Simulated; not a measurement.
**Calculated ¹⁸⁵Re nuclear quadrupole resonance for Re**

Cell: a structure deposited in the COD, its atoms then relaxed with PBE in this cell.

```xyz
2
Lattice="2.7608 0.0000 0.0000 -1.3804 2.3909 0.0000 0.0000 0.0000 4.4582" Properties=species:S:1:pos:R:3 pbc="T T T"
Re    0.0000    1.5939    1.1145
Re    1.3804    0.7970    3.3436
```

Atoms are numbered from 1 in the order listed; like atoms form one site, named after its first atom.

The numbers come from a DFT calculation (r2SCAN, plane waves and PAW, scalar-relativistic, 500 eV cutoff, Γ-centred 14×14×8 k-points, Fermi–Dirac smearing 0.05 eV).

¹⁸⁵Re: I = 5/2, Q = 2180 mb (year-2017 value). Static lattice, zero field.

Q: The simulated lines lie at 54.8, 109.6 MHz. What are |C_Q|, η and |V_zz| at Re?

A: For I = 5/2 and η = 0 the lines are 3|C_Q|/20 and twice that; η pulls their ratio below 2. Here |C_Q| = 365 MHz, η = 0.00 and |V_zz| = 6.93 × 10²¹ V/m². The calculation gives V_zz negative; the lines don't show the sign. The site has 12 Re at 2.74–2.76 Å.

An axis of threefold or higher order runs through Re, so V_zz lies along it and η is zero.

With no gap above 0.1 eV, as in a metal, the gradients can converge slowly in k. Spin–orbit coupling is left out, which by the program's warning shifts gradients at and beside heavy atoms such as Re by some per cent, and by up to a factor of two.

Run time: the run behind this (2 atoms in its input) took 12 s of wall time on one thread of Arm Neoverse V1, with a peak memory of 0.47 GiB. Command: `dft run input.yaml --threads 1 --pin off --max-ram 3072MiB --backend cpu --events-out ev --progress --plain --runs-dir out`. The host was shared, and the program was a development build.
